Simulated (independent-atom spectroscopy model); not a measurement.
## CeMn₂Ge₂: electron backscattering and penetration

Material: CeMn₂Ge₂, density 6.844 g/cm³ (from a DFT-relaxed cell). Simulated by single-scattering Monte Carlo in a thick homogeneous target (6000 tracks per energy, so values carry statistical noise): Dirac partial-wave elastic cross sections of free atoms and continuous slowing down by the Joy-Luo formula, without straggling or secondary electrons. Tracks are followed down to 3 % of the beam energy or 100 eV, whichever is larger.

Input settings:

```yaml
task: "sem"
elements: ["Ce", "Mn", "Ge"]
counts: [1, 2, 2]
density: 6.844   # g/cm^3
beam_energy: [2, 5, 10]   # keV
tilt: 0   # deg
```

Beam tilt 0° from the normal.

```
beam (keV)  backscatter coefficient  mean exit energy / beam energy  depth holding 99 % of tracks (nm)  median deposition depth (nm)  radius holding 90 % of exits (nm)
         2                     0.34                            0.70                                 41                            12                                 20
         5                     0.34                            0.71                                150                            46                                 79
        10                     0.35                            0.71                                450                           130                                250
```

Run: 0.73 s of CPU time on 1 thread of Intel(R) Xeon(R) Processor @ 2.60GHz (shared host), peak memory 0.87 GiB.
